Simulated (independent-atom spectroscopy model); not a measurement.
## Angle-resolved photoemission from 3.8 nm Si on InP

Simulated: angle-resolved photoelectron peak ratio of a uniform film on a substrate, with effective attenuation lengths from TPP-2M inelastic mean free paths (nominal band gaps) corrected for elastic scattering by the single-scattering albedo, Dirac-Hartree-Slater cross sections, magic-angle geometry in the dipole approximation. Angles are from the surface normal. Film Si (2.32 g/cm³) on InP (4.81 g/cm³), photon energy 5414.7 eV, peaks Si 1s (film) and In 2p3/2 (substrate).

Attenuation lengths: 6.42 nm for the film peak in the film, 3.35 nm for the substrate peak in the film and 2.98 nm in the substrate.

The ratio is R = R∞·[1 − exp(−d/(L_f cos θ))]/exp(−d/(L_s cos θ)), with L_f and L_s the first two lengths and R∞ = 0.8801 the ratio of the bulk signals, which holds the third.

```tsv
emission angle (°)	film/substrate ratio
0	1.22
10	1.26
20	1.37
30	1.61
40	2.08
45	2.48
50	3.09
55	4.08
```
